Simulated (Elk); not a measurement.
**Momentum density of ScIr (Pm-3m)**

```yaml
crystal:
  lattice:
    - [3.20600, 0.00000, 0.00000]
    - [0.00000, 3.20600, 0.00000]
    - [0.00000, 0.00000, 3.20600]
  atoms:
    - { symbol: Sc, position: [0.50000, 0.50000, 0.50000] }
    - { symbol: Ir, position: [0.00000, 0.00000, 0.00000] }
```

Unless marked otherwise, the numbers come from LDA, all-electron APW+lo in Elk 11.2.3 with local patches, scalar-relativistic. k mesh 8×8×8, Fermi-Dirac smearing of 0.027 eV, RKmax 7.5. Cell and positions are as listed in the database, not relaxed.

The momentum density of the 40 electrons in bands (cores left out) is summed up to 8 bohr⁻¹ and integrated over planes: J(p) = ∬ ρ(p) d²p⊥, in electrons a cell per bohr⁻¹, impulse approximation, no correlation correction.

Q: What are the directional profiles (Cartesian directions)?

A: 

```json
{"p (bohr⁻¹)": "0.00", "J[100]": "9.753", "J[110]": "10.451", "J[111]": "10.610"}
{"p (bohr⁻¹)": "0.25", "J[100]": "9.856", "J[110]": "9.982", "J[111]": "10.065"}
{"p (bohr⁻¹)": "0.50", "J[100]": "9.247", "J[110]": "8.954", "J[111]": "8.915"}
{"p (bohr⁻¹)": "0.75", "J[100]": "7.927", "J[110]": "7.807", "J[111]": "7.793"}
{"p (bohr⁻¹)": "1.00", "J[100]": "6.579", "J[110]": "6.470", "J[111]": "6.363"}
{"p (bohr⁻¹)": "1.25", "J[100]": "5.077", "J[110]": "5.032", "J[111]": "4.940"}
{"p (bohr⁻¹)": "1.50", "J[100]": "3.796", "J[110]": "3.817", "J[111]": "3.937"}
{"p (bohr⁻¹)": "1.75", "J[100]": "2.804", "J[110]": "2.840", "J[111]": "2.836"}
{"p (bohr⁻¹)": "2.00", "J[100]": "2.220", "J[110]": "2.199", "J[111]": "2.163"}
{"p (bohr⁻¹)": "2.25", "J[100]": "1.755", "J[110]": "1.734", "J[111]": "1.713"}
{"p (bohr⁻¹)": "2.50", "J[100]": "1.388", "J[110]": "1.371", "J[111]": "1.402"}
{"p (bohr⁻¹)": "2.75", "J[100]": "1.094", "J[110]": "1.124", "J[111]": "1.148"}
{"p (bohr⁻¹)": "3.00", "J[100]": "0.953", "J[110]": "0.966", "J[111]": "0.949"}
{"p (bohr⁻¹)": "3.25", "J[100]": "0.859", "J[110]": "0.858", "J[111]": "0.851"}
{"p (bohr⁻¹)": "3.50", "J[100]": "0.791", "J[110]": "0.786", "J[111]": "0.790"}
{"p (bohr⁻¹)": "3.75", "J[100]": "0.728", "J[110]": "0.730", "J[111]": "0.736"}
{"p (bohr⁻¹)": "4.00", "J[100]": "0.678", "J[110]": "0.680", "J[111]": "0.679"}
```

Q: How many electrons have |p| along the first direction under 4 bohr⁻¹?

A: Twice the area under J[100] is 30.15 (the cutoff trims the planes, and the coarse grid in p adds an error of a per cent or so) of 40; the rest lies at higher momentum, in the tails that orthogonality to the cores and any tightly bound shells give, or beyond the cutoff.

Caveats: no spin-orbit coupling on heavy atoms; this read-out of Elk was held against a second program or published values on a few crystals only; momentum cutoff trims the tails of tight shells; anisotropy of a metal carries mesh noise.

Run time: the Elk run behind this (2 atoms in its input, one SCF iteration) needed 57 s (wall time) on one thread of Arm Neoverse V2. Command: `OMP_NUM_THREADS=1 elk`. The host was shared with other jobs, which can slow a run.
